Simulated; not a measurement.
TaTe (rock salt) was relaxed and computed twice (plane waves, PAW), once with PBE and once with r²SCAN.

|  | run 1 | run 2 |
|---|---|---|
| cell | a = b = c = 5.6984 Å, α = β = γ = 90.00° | a = 5.6665 Å, b = 5.6665 Å, c = 5.6665 Å, α = 90.00°, β = 90.00°, γ = 90.00° |
| ΔH_f (eV/atom) | 0.81 | 0.82 |
| B₀ by P(V) fit (GPa) | 105 | 114 |

### Question
Which run used which functional?

### Answer
Run 1 is PBE, run 2 is r²SCAN.

Typed or built starts, not in the databases checked: TaTe, rock salt. Unstable at this level: TaTe, rock salt with r²SCAN. All cells were relaxed under the symmetry of their starts (and spin orders); stability against distortions was not tested throughout. Rows with no word on spin ran without spin polarisation. Scalar-relativistic: spin–orbit coupling is off unless named, which matters more the heavier the elements.

Potentials: the later of the program's two PAW sets.

The program is a plane-wave DFT code.

Formation energies count from the lowest solids of the elements computed at the same level, not from gases.
